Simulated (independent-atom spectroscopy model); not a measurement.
## X-ray reflectivity of Ru / W / InSb / GaN / MgO

Calculated: specular X-ray reflectivity by Parratt recursion with Névot-Croce roughness and Henke factors; no beam divergence or background; θ is the grazing angle of incidence, not 2θ. Photon energy 10000 eV; layers from the top.

| layer | density (g/cm³) | thickness (nm) | roughness of its top (nm) |
| --- | --- | --- | --- |
| Ru | 10.75 | 27.3 | 0.22 |
| W | 16.83 | 2.99 | 0.37 |
| InSb | 5.48 | 4.77 | 0.39 |
| GaN | 5.7 | 5.66 | 0.53 |
| MgO | 3.58 | substrate | 0.4 |

(θ (°), log₁₀ R): (0.070, -0.01), (0.090, -0.01), (0.110, -0.01), (0.130, -0.02), (0.150, -0.02), (0.170, -0.02), (0.190, -0.03), (0.210, -0.03), (0.230, -0.04), (0.250, -0.04), (0.270, -0.05), (0.290, -0.06), (0.310, -0.08), (0.330, -0.11), (0.350, -0.19), (0.370, -0.61), (0.390, -0.57), (0.410, -0.88), (0.430, -1.54), (0.450, -0.90), (0.470, -1.03), (0.490, -1.94), (0.510, -1.74), (0.530, -1.28), (0.550, -1.34), (0.570, -1.83), (0.590, -2.95), (0.610, -1.91), (0.630, -1.60), (0.650, -1.66), (0.670, -2.13), (0.690, -4.02), (0.710, -2.20), (0.730, -1.86), (0.750, -1.92), (0.770, -2.36), (0.790, -3.83), (0.810, -2.66), (0.830, -2.25), (0.850, -2.23)

The reflectivity stays below one half from 0.37° on. Away from its ends the grid shows 6 minima deeper than 0.02 in log₁₀ R, and log₁₀ R is -2.2 at 0.85°.
